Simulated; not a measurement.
AlN:
```yaml
crystal:
  lattice:
    - [0.00000, 2.03530, 2.03530]
    - [2.03530, 0.00000, 2.03530]
    - [2.03530, 2.03530, 0.00000]
  atoms:
    - { symbol: Al, position: [0.00000, 0.00000, 0.00000] }
    - { symbol: N, position: [0.50000, 0.50000, 0.50000] }
```

Relaxed with PBE. Special points in fractions of this cell's reciprocal vectors: Γ (0.000, 0.000, 0.000); X (0.500, 0.000, 0.500); U (0.625, 0.250, 0.625); K (0.375, 0.375, 0.750); L (0.500, 0.500, 0.500); W (0.500, 0.250, 0.750).

### Question
List the band energies nearest the valence-band maximum at these points for plane-wave PAW PBE.

### Answer
In eV from the valence-band maximum; about four levels below and three above (degenerate sets whole), none deeper than 8.9 eV; … stands for higher levels left out; points with the same levels are listed once.

| k | below | above |
|---|---|---|
| Γ | 0.00 0.00 0.00 | 5.38 … |
| X | -7.24 -2.74 -2.74 | 4.44 5.32 13.81 |
| U | -6.39 -5.36 -2.25 | 5.74 9.13 12.60 |
| L | -8.17 -1.05 -1.05 | 6.02 10.86 10.86 |
| W | -5.58 -5.58 -3.85 | 7.90 10.59 10.59 |

Space group Fm-3m (rock salt). This is a known high-pressure phase of the composition, computed here at zero pressure and temperature. The cell was relaxed with PBE under the symmetry of its start; phonons on a q-mesh show no instability. The volume moved by -32 % from the start of the relaxation.

Potentials: the later of the program's two PAW sets.
